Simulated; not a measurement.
CF4 on a (100) slab of Ir (Fm-3m (No. 225)), 4 planes, outer planes Ir (top) and Ir (bottom), 1 a cell of 29.5 Å², relaxed and still whole (its atoms last):

```xyz
21
Lattice="5.4313 0.0000 0.0000 0.0000 5.4313 0.0000 0.0000 0.0000 26.0139" Properties=species:S:1:pos:R:3 pbc="T T T"
Ir    1.3578    1.3578    8.0000
Ir    1.3578    4.0735    8.0000
Ir    4.0735    1.3578    8.0000
Ir    4.0735    4.0735    8.0000
Ir    2.7157    2.7157    9.9203
Ir    2.7157    0.0000    9.9203
Ir    0.0000    2.7157    9.9203
Ir    0.0000    0.0000    9.9203
Ir    4.0733    4.0737   11.8603
Ir    4.0737    1.3579   11.8614
Ir    1.3579    4.0736   11.8612
Ir    1.3578    1.3579   11.8622
Ir   -0.0005   -0.0002   13.7091
Ir   -0.0006    2.7163   13.7085
Ir    2.7160   -0.0007   13.7092
Ir    2.7160    2.7165   13.7089
F     2.2882    1.4998   17.2028
C     1.0307    1.4833   17.6578
F     0.4191    0.3704   17.2394
F     1.0427    1.5091   18.9946
F     0.3741    2.5534   17.1998
```

Level of theory: DFT PBE+D3(BJ), scalar-relativistic, plane waves, PAW. Settings: cutoff 420 eV, Γ-centred mesh 4×4×1 on the computed 21-atom cell, Gaussian smearing of 0.10 eV; no spin polarisation. The cell repeats along c with a dipole correction in the vacuum.

It binds with 0.20 eV a molecule against the clean slab and the free molecule (no zero-point or thermal terms); its shortest contact is F–Ir 3.52 Å. Take first-order desorption with no barrier to adsorption, no reaction on the face and an assumed prefactor of 10^13 s⁻¹.

Problem. How long does a molecule stay at 300 K?

Solution. τ = ν⁻¹·exp(E/k_BT) with k_BT = 0.0259 eV: E/k_BT = 7.7, so τ ≈ 2×10^-10 s. At about one hit a site a second (10⁻⁶ mbar) the coverage is near τ × 1 s⁻¹, so a layer needs more than atmospheric pressure.

Problem. Where does its peak lie in a desorption experiment heated at 1 K/s?

Solution. The peak obeys E/(k_B·T_p²) = (ν/β)·exp(−E/k_BT_p). Solving gives T_p ≈ 75 K (E/k_BT_p = 30.8). An error of 0.1 eV in E moves it by about 38 K, and larger molecules have larger prefactors, which lowers it.

Problem. Is this physisorption or chemisorption?

Solution. The tightest contact, F–Ir 3.52 Å, is 1.78 times the sum of covalent radii, and deformation and lateral interaction add up to -0.02 eV; about 0.01 e cross the plane between them. This is physisorption.

Spin polarisation was left out, and a magnetic state may lie lower.

Wall-clock times, where recorded: PBE+D3(BJ) cell relaxation, 1.9 s; PBE+D3(BJ) single point (3 runs, 5 to 21 atoms), 2.9 to 35 s each; PBE+D3(BJ) relaxation (4 runs, 5 to 21 atoms), 12 s to 14 min each. They ran on 4 threads of Arm Neoverse V2 or Intel Xeon Platinum 8488C (Sapphire Rapids). Launch command of the longest: `dft run input.yaml --threads 4 --pin off --max-ram 10240MiB --backend cpu --events-out ev --progress --plain --runs-dir out`. This isn't a like-for-like benchmark. The hosts were shared with other jobs. The program was a development build.
